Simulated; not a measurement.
With LDA (plane waves, PAW), Li in the 9R (Sm type) structure (R-3m) relaxes to a = 2.993 Å, c = 21.984 Å. Li on 6c has 12 nearest neighbours from 2.99 Å (anticuboctahedral); Li on 3a has 12 nearest neighbours from 2.99 Å (cuboctahedral).

Electronic character: metallic (no gap).

The workflow started from a Materials Project entry (that database holds measured and hypothetical structures alike); the Crystallography Open Database files this formula in space group No. 166, but the cells were not matched. It is not the phase usual at ambient conditions (space group No. 229). The cell was relaxed with LDA under the symmetry of its start; its stability against distortions is not shown here. Axis ratios of metals converge slowly with the k-mesh, so a and c are less sure than the volume.

Potentials: the later of the program's two PAW sets.
